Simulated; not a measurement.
ScH$_{2}$: course of a relaxation

Computed with an electronic-structure code, DFT r2SCAN, scalar-relativistic, plane waves, PAW. Run with 500 eV cutoff, 10×10×8 k-mesh, Gaussian smearing of 0.10 eV, no spin polarisation.

What was changed: biaxial strain in the a-b plane, c and atoms relaxed: +3.0 %.

Input:

```yaml
crystal:
  lattice:
    - [2.4531683668, 2.4531683668, 0.0]
    - [-2.4531683668, 2.4531683668, 0.0]
    - [0.0, 0.0, 4.6776919149]
  atoms:
    - { symbol: Sc, position: [0.0, 0.0, 0.0] }
    - { symbol: Sc, position: [0.5, 0.5, 0.5] }
    - { symbol: H, position: [0.0, 0.5, 0.75] }
    - { symbol: H, position: [0.5, 0.0, 0.75] }
    - { symbol: H, position: [0.5, 0.0, 0.25] }
    - { symbol: H, position: [0.0, 0.5, 0.25] }
basis:
  ecutwfc: 500
kpoints:
  mp_grid: { grid: [10, 10, 8] }
hamiltonian:
  xc: r2scan
scf:
  occupations: { method: gaussian, width: 0.1 }
output:
  forces: true
  stress: true
  eigenvalues: true
relax:
  adjacent_minimum: "off"
  f_tol: 0.008
  max_steps: 40
  cell: { stress_tol: 0.015, fix: [a, b, gamma] }
```

F is the free energy. Steps run on the plane waves of an earlier cell, but the last one, and at times one on the way, on a freshly chosen basis, so a repeated geometry can differ a little in energy. The held parts of the cell keep their stress, so P needn't end at zero.

Steps:

| step | F − F(1) (eV) | largest force component (eV/Å) | V (Å³/atom) | P (GPa) |
| --- | --- | --- | --- | --- |
| 1 | 0.0000 | 0.000 | 9.384 | -3.87 |
| 2 | 0.0000 | 0.000 | 9.321 | -3.29 |
| 3 | -0.0003 | 0.000 | 9.358 | -3.63 |
| 4 | -0.0002 | 0.000 | 9.358 | -3.63 |

Relaxed structure:

```
CELL_PARAMETERS angstrom
2.45317 2.45317 0.00000
-2.45317 2.45317 0.00000
0.00000 0.00000 4.66475
ATOMIC_POSITIONS crystal
Sc 0.00000 0.00000 0.00000
Sc 0.50000 0.50000 0.50000
H 0.00000 0.50000 0.75000
H 0.50000 0.00000 0.75000
H 0.50000 0.00000 0.25000
H 0.00000 0.50000 0.25000
```

It takes space group I4/mmm (No. 139, tetragonal). Conventional cell: a = 3.469 Å, b = 3.469 Å, c = 4.665 Å, α = 90.00°, β = 90.00°, γ = 90.00°. Sc (site symmetry 4/mmm) has 8 H at 2.09 Å as nearest neighbours. Around H (site symmetry -4m2) lie 4 Sc at 2.09 Å and 2 H at 2.33 Å.

The run converged. The run took of the order of 20 core-seconds.